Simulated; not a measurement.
GdNi5 (P6/mmm), relaxed with PBE (plane waves, PAW): a = b = 4.908 Å, c = 3.965 Å, α = β = 90.00°, γ = 120.00°.

- ΔH_f (eV/atom): -0.32
- spin order and moments (μB): ferrimagnetic (Ni antiparallel to Gd); net 0.91 per atom; largest site about 7.2

### Question
The same phase is relaxed and computed with r²SCAN in the same code. What are the cell and these values now?

### Answer
a = b = 4.8630 Å, c = 3.9166 Å, α = β = 90.00°, γ = 120.00°.

ΔH_f (eV/atom): -0.28
spin order and moments (μB): ferrimagnetic (Ni antiparallel to Gd); net 0.86 per atom; largest site about 7.4

Caveat: open 4f shells can settle in a state that is not the lowest. Spin orders computed, not proven ground states: GdNi5, P6/mmm (Gd on 1a, Ni on 3g, Ni on 2c) with PBE ferrimagnetic; GdNi5, P6/mmm (Gd on 1a, Ni on 3g, Ni on 2c) with r²SCAN ferrimagnetic. Standing as an ambient phase not checked: GdNi5, P6/mmm (Gd on 1a, Ni on 3g, Ni on 2c). All cells were relaxed under the symmetry of their starts (and spin orders); stability against distortions was not tested throughout. No Hubbard U is applied. Scalar-relativistic: spin–orbit coupling is off unless named, which matters more the heavier the elements.

Potentials: the later of the program's two PAW sets.

The program is a plane-wave DFT code.

Formation energies count from the lowest solids of the elements computed at the same level, not from gases. The Gd reference is hcp, antiferromagnetic with PBE and ferromagnetic with r²SCAN.
